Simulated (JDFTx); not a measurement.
ZnPt(100) slab cut from bulk ZnPt (space group P4/mmm, indices of the conventional cell, lattice of the Materials Project entry mp-894, not re-optimised): 7 atoms in 7 planes, a 1x1 cell of 9.96 Å² (|a| = 2.851, |b| = 3.495 Å), 8.6 Å between the outermost planes, Zn outermost, slab composition Zn4Pt3, cell height 24.6 Å, 8×6×1 k mesh, Fermi smearing 0.01 Ha, no spin polarisation. Whether this polymorph is the ambient one wasn't checked.

Level of theory: PBE, GBRV ultrasoft potentials, plane waves to 20/100 Ha; code: a modified build of JDFTx. Vacuum. The outer atoms relax from bulk positions, keeping the cell's symmetry; the lattice is not PBE's own optimum in this code, and that strain can shift the moves by a few hundredths of an ångström. Input:

```
lattice \
  5.3873446197 0.0000000000 0.0000000000 \
  0.0000000000 6.6037613261 0.0000000000 \
  0.0000000000 0.0000000000 46.4872626658
coords-type Lattice
ion Pt 0.0000000000 0.0000000000 -0.1158886180 0
ion Pt 0.0000000000 0.0000000000 0.0000000000 0
ion Pt 0.0000000000 0.0000000000 0.1158886180 0
ion Zn 0.5000000000 0.5000000000 -0.1738329270 1
ion Zn 0.5000000000 0.5000000000 -0.0579443090 0
ion Zn 0.5000000000 0.5000000000 0.0579443090 0
ion Zn 0.5000000000 0.5000000000 0.1738329270 1
ion-species pseudo/pt_pbe_v1.4.upf
ion-species pseudo/zn_pbe_v1.upf
elec-cutoff 20 100
elec-ex-corr gga-PBE
coulomb-interaction Slab 001
coulomb-truncation-embed 0 0 0
kpoint-folding 8 6 1
elec-smearing Fermi 0.01
lcao-params 10
elec-n-bands 80
electronic-scf nIterations 100 energyDiffThreshold 1e-07
ionic-minimize nIterations 10 energyDiffThreshold 1e-5 knormThreshold 4e-4
dump-name vac.$VAR
dump End State Ecomponents EigStats BandEigs Forces ElecDensity IonicPositions Fillings Kpoints Dtot
```

### Question
How far do the free atoms of the upper face move along the normal, and how much energy is released?

### Answer
Zn (atom 7) -0.10 Å (positive: outward). The free energy falls by 0.040 eV per cell, 32 mJ/m².
